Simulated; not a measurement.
Values for one crystal, relaxed and computed with plane-wave PAW r²SCAN; other levels are named.

| Quantity | Result |
|---|---|
| Volume per atom | 34.17 Å³ |
| Electronic character | metallic (no gap) |
| Density of states at the Fermi level | 0.64 states/eV per atom (mean over ±0.08 eV) |
| Formation energy from the elements (no fitted shifts) | -1.41 eV/atom |

**Question.** Which compound is it?
(A) CeCuGe, P6_3/mmc (Ge on 2c, Ce on 2a, Cu on 2d)
(B) CeSb, rock salt
(C) HfCuGe, I4/mmm (Hf on 4e, Cu on 4c, Ge on 4e)
(D) TiTeSe, P3m1 (Ti on 1a, Te on 1c, Se on 1b)

**Answer.** B, CeSb, rock salt

Space group Fm-3m (rock salt). The workflow started from an entry of the Crystallography Open Database (COD). Its standing as an ambient phase is unchecked. The cell was relaxed with r²SCAN under the symmetry of its start; its stability against distortions is not shown here. Spin order of the final state: ferromagnetic, the only order run, not a proven ground state. The cell computed holds one magnetic atom, so no antiferromagnetic order was within reach. Caveat: open 4f shells can settle in a state that is not the lowest. Other orbital occupations within this spin state were not tried. No Hubbard U is applied. The references are the lowest solids computed at this level, not always the standard phases. Spin–orbit coupling is left out wherever it is not named.

Potentials: the later of the program's two PAW sets.
